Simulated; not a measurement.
**How long does this run take?**

```yaml
crystal:
  lattice:
    - [6.830206, 0.0, 0.0]
    - [-1.830374, 6.952991, 0.0]
    - [-2.638227, -0.849244, 6.967329]
  atoms:
    - { symbol: Li, position: [0.230962, 0.55295, 0.751917] }
    - { symbol: Li, position: [0.769038, 0.44705, 0.248083] }
    - { symbol: Ga, position: [0.405577, 0.099542, 0.319482] }
    - { symbol: Ga, position: [0.594423, 0.900458, 0.680518] }
    - { symbol: Mo, position: [0.822757, 0.967126, 0.2117] }
    - { symbol: Mo, position: [0.177243, 0.032874, 0.7883] }
    - { symbol: Mo, position: [0.668292, 0.423653, 0.711145] }
    - { symbol: Mo, position: [0.331708, 0.576347, 0.288855] }
    - { symbol: O, position: [0.244882, 0.039716, 0.042839] }
    - { symbol: O, position: [0.755118, 0.960284, 0.957161] }
    - { symbol: O, position: [0.252667, 0.5772, 0.041813] }
    - { symbol: O, position: [0.688009, 0.132012, 0.274239] }
    - { symbol: O, position: [0.575272, 0.157467, 0.608947] }
    - { symbol: O, position: [0.276553, 0.272195, 0.743505] }
    - { symbol: O, position: [0.723447, 0.727805, 0.256495] }
    - { symbol: O, position: [0.482696, 0.383589, 0.346019] }
    - { symbol: O, position: [0.11443, 0.053211, 0.34015] }
    - { symbol: O, position: [0.517304, 0.616411, 0.653981] }
    - { symbol: O, position: [0.88557, 0.946789, 0.65985] }
    - { symbol: O, position: [0.090312, 0.484117, 0.328426] }
    - { symbol: O, position: [0.909688, 0.515883, 0.671574] }
    - { symbol: O, position: [0.311991, 0.867988, 0.725761] }
    - { symbol: O, position: [0.424728, 0.842533, 0.391053] }
    - { symbol: O, position: [0.747333, 0.4228, 0.958187] }
kpoints:
  mp_grid: { grid: [4, 3, 3] }
scf:
  occupations: { method: fermi_dirac, width: 0.02 }
hamiltonian:
  xc: r2scan
  pseudopotentials: { kind: paw }
output:
  forces: true
  stress: true
  populations: true
  efg:
    quadrupole_moments_barn: { Li: -0.0401, Ga: 0.107, Mo: -0.022, O: -0.02558 }
    contact_densities: true
```

```sh
dft run input.yaml --threads 1 --pin off --max-ram 2560MiB --backend cpu --events-out ev --progress --plain --runs-dir out
```

It runs on 1 thread of Arm Neoverse V2 (aarch64; 8 cores open to the job, memory cap 2.5 GiB, no GPU), a shared host with a load of 0.2 a core.

Problem. How much time and memory should be set aside?

Solution. About 2.6 min of wall time (2.6 min of CPU time) and 1.6 GiB. The run holds 184 valence electrons in 116 bands, about 8405 plane waves a k-point and 19 irreducible k-points, and took 12 SCF iterations. Times on a shared host vary by tens of per cent.
